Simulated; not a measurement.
ZnO (rock salt, Fm-3m), a = b = c = 4.3298 Å, α = β = γ = 90.00°; the cell used has 2 atoms.

Relaxed with PBE.

Question: Which orbitals make up the states near the band edges in PBE in a plane-wave PAW code?

Answer: Top 1 eV of the valence band: O 2p 79 %, Zn 3d 19 %. Bottom 1 eV of the conduction band: Zn 4s 53 %, O 2s 28 %, O 2p 18 %. Projections are on Löwdin-orthogonalised atomic valence shells; empty p or d shells of many metals are not among them.

Question: Tabulate the density of states.

Answer: States/eV per cell of 2 atoms, in 0.25 eV bins, energy from the valence-band maximum.

| E (eV) | total | Zn 3d | O 2p | Zn 4s |
|---|---|---|---|---|
| -7.21 | 0.00 | 0.00 | 0.00 | 0.00 |
| -6.96 | 0.20 | 0.07 | 0.09 | 0.04 |
| -6.71 | 0.52 | 0.19 | 0.23 | 0.10 |
| -6.46 | 0.99 | 0.40 | 0.42 | 0.15 |
| -6.21 | 1.82 | 0.82 | 0.74 | 0.23 |
| -5.96 | 1.99 | 0.97 | 0.80 | 0.19 |
| -5.71 | 2.25 | 1.44 | 0.70 | 0.08 |
| -5.46 | 8.40 | 6.19 | 2.09 | 0.03 |
| -5.21 | 4.96 | 4.24 | 0.68 | 0.01 |
| -4.96 | 2.30 | 2.08 | 0.20 | 0.00 |
| -4.71 | 3.49 | 3.39 | 0.09 | 0.00 |
| -4.46 | 12.24 | 12.05 | 0.13 | 0.01 |
| -4.21 | 0.85 | 0.79 | 0.03 | 0.00 |
| -3.96 | 0.27 | 0.20 | 0.06 | 0.00 |
| -3.71 | 2.10 | 1.28 | 0.62 | 0.16 |
| -3.46 | 3.50 | 1.85 | 1.21 | 0.33 |
| -3.21 | 1.41 | 0.63 | 0.52 | 0.18 |
| -2.96 | 1.07 | 0.33 | 0.59 | 0.09 |
| -2.71 | 1.13 | 0.26 | 0.77 | 0.05 |
| -2.46 | 1.05 | 0.21 | 0.77 | 0.03 |
| -2.21 | 1.16 | 0.22 | 0.87 | 0.02 |
| -1.96 | 1.39 | 0.26 | 1.04 | 0.04 |
| -1.71 | 1.52 | 0.27 | 1.16 | 0.03 |
| -1.46 | 1.65 | 0.27 | 1.31 | 0.02 |
| -1.21 | 1.72 | 0.26 | 1.39 | 0.02 |
| -0.96 | 1.51 | 0.26 | 1.20 | 0.01 |
| -0.71 | 1.44 | 0.26 | 1.13 | 0.01 |
| -0.46 | 1.45 | 0.27 | 1.15 | 0.00 |
| -0.21 | 1.46 | 0.28 | 1.16 | 0.00 |
| 0.04 | 0.16 | 0.03 | 0.12 | 0.00 |
| 0.29 | 0.00 | 0.00 | 0.00 | 0.00 |
| 0.54 | 0.00 | 0.00 | 0.00 | 0.00 |
| 0.79 | 0.00 | 0.00 | 0.00 | 0.00 |
| 1.04 | 0.00 | 0.00 | 0.00 | 0.00 |
| 1.29 | 0.01 | 0.00 | 0.00 | 0.01 |
| 1.54 | 0.02 | 0.00 | 0.00 | 0.01 |
| 1.79 | 0.02 | 0.00 | 0.01 | 0.01 |
| 2.04 | 0.03 | 0.00 | 0.01 | 0.01 |
| 2.29 | 0.04 | 0.00 | 0.01 | 0.02 |
| 2.54 | 0.05 | 0.00 | 0.01 | 0.02 |
| 2.79 | 0.06 | 0.00 | 0.02 | 0.03 |
| 3.04 | 0.07 | 0.00 | 0.02 | 0.03 |
| 3.29 | 0.08 | 0.00 | 0.03 | 0.04 |
| 3.54 | 0.10 | 0.00 | 0.03 | 0.05 |
| 3.79 | 0.11 | 0.00 | 0.04 | 0.06 |
| 4.04 | 0.14 | 0.00 | 0.04 | 0.07 |
| 4.29 | 0.21 | 0.00 | 0.05 | 0.13 |
| 4.54 | 0.30 | 0.00 | 0.06 | 0.19 |
| 4.79 | 0.39 | 0.00 | 0.08 | 0.25 |
| 5.04 | 0.54 | 0.00 | 0.12 | 0.35 |
| 5.29 | 0.64 | 0.00 | 0.13 | 0.39 |
| 5.54 | 0.70 | 0.00 | 0.13 | 0.40 |

This is a known high-pressure phase of the composition, computed here at zero pressure and temperature. The cell was relaxed with PBE under the symmetry of its start; its stability against distortions is not shown here. The volume moved by 21 % from the start of the relaxation.

Potentials: the later of the program's two PAW sets.
